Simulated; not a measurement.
The relaxed structure here is a generated cell of InAs: the first start was made by placing the elements on the sites of a structure type, and the end was not matched to a known phase here, so it may be hypothetical. Known forms of InAs include space group No. 216.

The end point of a relaxation of InAs. Space group P6₃/mmc (No. 194). Computed with r2SCAN (plane waves to 500 eV, PAW, scalar-relativistic).

```cif
data_As2In2
_chemical_formula_sum 'In2 As2'
_space_group_name_H-M_alt 'P 1'
_space_group_IT_number 1
_cell_length_a 4.60369
_cell_length_b 4.60369
_cell_length_c 6.00490
_cell_angle_alpha 90.000
_cell_angle_beta 90.000
_cell_angle_gamma 120.000
loop_
_space_group_symop_operation_xyz
  'x, y, z'
loop_
_atom_site_label
_atom_site_type_symbol
_atom_site_fract_x
_atom_site_fract_y
_atom_site_fract_z
_atom_site_occupancy
In1 In 0.33333 0.66667 0.75000 1
In2 In 0.66667 0.33333 0.25000 1
As1 As 0.33333 0.66667 0.25000 1
As2 As 0.66667 0.33333 0.75000 1
```

| Quantity | Result |
|---|---|
| Volume per atom | 27.55 Å³ |
| Band gap | zero (metallic) |
| Density of states at the Fermi level | about 0.49 states/eV/atom (0.05 eV Fermi–Dirac broadening, 12×12×8 k-mesh) |
| Shortest distances | As–In 2.66 Å |
| k-mesh | 12×12×8 |

Band energies at high-symmetry points (eV from the Fermi level; labels of this space group; no spin-orbit coupling), from −5 eV up to 3.5 eV:

```json
[
 {"point": "Γ", "energies": "-4.60 -2.20 -2.08 -2.08 -0.51 -0.51 -0.17 0.22 3.24 3.24"},
 {"point": "M", "energies": "-4.96 -3.26 -3.21 -1.78 -1.37 0.01 2.48"},
 {"point": "K", "energies": "-4.39 -2.50 -2.50 -2.27 3.21 3.21"},
 {"point": "A", "energies": "-3.05 -3.05 -1.35 -1.35 -1.35 -1.35 0.64 0.64"},
 {"point": "L", "energies": "-2.44 -2.44 -0.58 -0.58 1.89 1.89 3.13 3.13"},
 {"point": "H", "energies": "-3.51 -3.51 0.14 0.14 2.97 2.97"}
]
```

No spin polarisation in the result.

The run could not lose the symmetry of its start, so the end can be a saddle point.

All atoms sit on sites fixed by symmetry, so only the cell could relax.
